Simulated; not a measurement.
Starting cell, CaO (rock salt):

```
CELL_PARAMETERS angstrom
      0.00000     4.70779     4.70779
      2.35390     2.35390     4.70779
      2.35390     2.35390     0.00000
ATOMIC_POSITIONS crystal
  Ca 0.00000 0.00000 0.00000
  Ca 0.50000 0.00000 0.00000
  O  0.00000 0.50000 0.50000
  O  0.50000 0.50000 0.50000
```

A phonon eigenvector at X = (0.5, 0.5, 0.0) is frozen into this cell: atom i moves by Q times the vector below, so Q is the largest atomic displacement, in Å. The cell is held. It is one choice among 2 degenerate patterns. (q is in reciprocal vectors of the primitive cell; the cell shown is doubled to hold the pattern.)

```csv
atom,x,y,z
Ca1,0.000,1.000,0.000
Ca2,0.000,-1.000,0.000
O3,0.000,-0.712,0.000
O4,0.000,0.712,0.000
```

Level of theory: LDA (plane waves to 420 eV, PAW, scalar-relativistic). k mesh 12×12×12 (Γ-centred), Fermi-Dirac smearing 0.05 eV. Energies are smeared free energies. CaO was relaxed with its symmetry unable to fall. The relaxation of CaO began in Cmce and ended in this group. ΔE is measured from the undisplaced structure.

```csv
Q (Å),ΔE (meV/cell)
-0.2800,withheld
-0.2333,400
-0.1867,257
-0.1400,145
-0.0933,65
-0.0467,16
0.0000,0
0.0467,16
0.0933,65
0.1400,145
0.1867,257
0.2333,400
0.2800,withheld
```

**Question.** Fit an even polynomial form (powers 2, 4) to the given rows and predict ΔE at Q = -0.2800.

**Answer.** Least squares on the 11 given rows: ΔE = (7431)·Q² + (-1521)·Q⁴, in meV/cell with Q in Å; root-mean-square residual 0.2 meV/cell. At -0.2800 the fit gives 573 meV/cell; the calculation gives 573 meV/cell, the same to the digits shown. The quadratic term alone would give 583 meV/cell.

(For displaced atoms, the force is minus the slope of the energy, and its curvature is a force constant, which sets phonon frequencies.)
